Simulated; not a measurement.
Relaxed-ion elastic tensor of GdN (rock salt, Fm-3m) in GPa (Voigt order), PBEsol (plane waves, PAW); density 9.54 g/cm³, 14.91 Å³ per atom.

|  | 1 | 2 | 3 | 4 | 5 | 6 |
|---|---|---|---|---|---|---|
| 1 | 316 | 80.5 | 80.5 | 0.0 | 0.0 | 0.0 |
| 2 | 80.5 | 316 | 80.5 | 0.0 | 0.0 | 0.0 |
| 3 | 80.5 | 80.5 | 316 | 0.0 | 0.0 | 0.0 |
| 4 | 0.0 | 0.0 | 0.0 | 107 | 0.0 | 0.0 |
| 5 | 0.0 | 0.0 | 0.0 | 0.0 | 107 | 0.0 |
| 6 | 0.0 | 0.0 | 0.0 | 0.0 | 0.0 | 107 |

Task: Is the crystal mechanically stable?

Result: Yes: the smallest eigenvalue of C is 107 GPa.

Task: Work out the Voigt, Reuss and Hill averages.

Result: K_V = 159, K_R = 159, K_H = 159; G_V = 111, G_R = 111, G_H = 111 GPa.

Task: Give Young's modulus, Poisson's ratio, Pugh's ratio and the universal anisotropy index.

Result: E = 9KG/(3K + G) = 270 GPa; ν = 0.22; K/G = 1.43 (brittle by the Pugh limit of 1.75); A_U = 5G_V/G_R + K_V/K_R − 6 = 0.01.

Task: Estimate the sound speeds and the Debye temperature.

Result: v_l = √((K + 4G/3)/ρ) = 5670 m/s, v_t = √(G/ρ) = 3410 m/s, mean 3770 m/s; Θ = (h/k)(3n/4πV)^(1/3) v_m = 456 K.

Symmetry was held in the PBEsol relaxation. The final state is ferromagnetic, chosen from 3 collinear starts compared on coarse meshes (ties went to the first, and starts can fall back to one state), not a proven ground state. Caveat: open 4f shells can settle in a state that is not the lowest. No Hubbard U is applied. As this level gives no gap, shear constants depend on the k-mesh and smearing (Fermi–Dirac, 0.1 eV here). Spin–orbit coupling is left out wherever it is not named.

Potentials: the later of the program's two PAW sets.
